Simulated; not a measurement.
Values for one crystal, relaxed and computed with an electronic-structure code at the PBE level (PAW); other levels are named.

* **Volume per atom**: 20.86 Å³
* **Band gap**: 1.29 eV (direct)
* **Electron effective mass**: 0.13, 0.13, 1.1 mₑ (principal values)
* **Bulk modulus (Birch–Murnaghan fit)**: 76.3 GPa
* **Hole effective mass, band 2 of 2 at the edge**: 0.097 along x, 0.94 along z (mₑ)
* **Formation energy from the elements (no fitted shifts)**: -0.42 eV/atom
* **Hole effective mass, band 1 of 2 at the edge**: 0.98 along x, 0.94 along z (mₑ)

### Question
Which of these materials gives this?
(A) GaP, wurtzite
(B) Ba2ZnN2, I4/mmm (Ba on 4e, Zn on 2a, N on 4e)
(C) P2Ru, Pnnm (P on 4g, Ru on 2a)
(D) RbH, rock salt

### Answer
A, GaP, wurtzite

Space group P6_3mc (wurtzite). The workflow started from a Materials Project entry (that database holds measured and hypothetical structures alike); the Crystallography Open Database copy checked does not list it. It is not the phase usual at ambient conditions (space group No. 216). The PBE relaxation kept the symmetry of its start; whether a distortion lowers the energy is not shown. The references are the lowest solids computed at this level, not always the standard phases. Scalar-relativistic: spin–orbit coupling is off unless named, which matters more the heavier the elements.

Potentials: the later of the program's two PAW sets.
